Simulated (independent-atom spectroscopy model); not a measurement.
Calculated for a thin film: kinematic factor at the mean atomic weight, Rutherford cross section in the laboratory frame with L'Ecuyer screening, area = atoms × cross section. Energy loss, isotope splitting and nuclear resonances are left out, resolution is ideal, and atoms about as light as the ion give no peak. Conditions: 0.1 MeV ¹H ions, scattering angle 120°.

Q: Which composition gives this spectrum?

| energy (keV) | relative intensity |
| --- | --- |
| 89.8 | 4.8 |
| 95.0 | 18.8 |
| 98.2 | 100.0 |

In this model the signal per atom, relative to the largest, is 0.0482 for the peak at 89.8, 0.188 for the peak at 95.0, 1.00 for the peak at 98.2.

A. ErSiNi₃
B. ErSi₃Ni
C. ErSiNi
D. Er₃Si₃Ni

A: C. Assignments: 89.8 Si, 95.0 Ni, 98.2 Er. Intensity over signal per atom gives Si 4.8/0.0482 ≈ 100, Ni 18.8/0.188 ≈ 100, Er 100.0/1.00 ≈ 100, in the ratio 1 : 1 : 1.
